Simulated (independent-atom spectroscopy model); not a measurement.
**Ion backscattering of TiTl₂F₆**

Material: TiTl₂F₆, density 6.556 g/cm³ (from a DFT-relaxed cell). Simulated ion backscattering from a thin film (Rutherford cross sections with L'Ecuyer screening, mean atomic weights, no energy loss or resonances); ideal resolution, and atoms about as light as the ion give no peak.

Conditions: 2 MeV ⁴He ions, scattering angle 160°.

```
energy (keV)  assignment  relative intensity  kinematic factor  cross section (b/sr)
         872           F                 3.5            0.4360                 0.102
        1445          Ti                 3.7            0.7224                 0.656
        1854          Tl               100.0            0.9268                  8.87
```

Task: How do the shares of the listed intensity compare with the atomic fractions?

Result: Tl: 93.3 % of the intensity, 22.2 % of the atoms; Ti: 3.4 % of the intensity, 11.1 % of the atoms; F: 3.2 % of the intensity, 66.7 % of the atoms. The Rutherford cross section grows roughly as Z².
